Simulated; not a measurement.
With PBE (plane waves, PAW), Sc in the dhcp (α-La type) structure (P6_3/mmc) relaxes to a = 3.291 Å, c = 10.503 Å. Sc on 2a has 12 nearest neighbours from 3.24 Å (cuboctahedral); Sc on 2c has 12 nearest neighbours from 3.24 Å (anticuboctahedral).

Electronic character: metallic (no gap).

An equation-of-state fit gives a bulk modulus of 52.2 GPa.

The start of the workflow was typed in or built on a structure type. Its sites differ from those of the usual phase in this space group: another stacking or structure type. Symmetry was held in the PBE relaxation; its stability against distortions is not shown here. No spin polarisation was allowed. Axis ratios of metals converge slowly with the k-mesh, so a and c are less sure than the volume.

Potentials: the later of the program's two PAW sets.
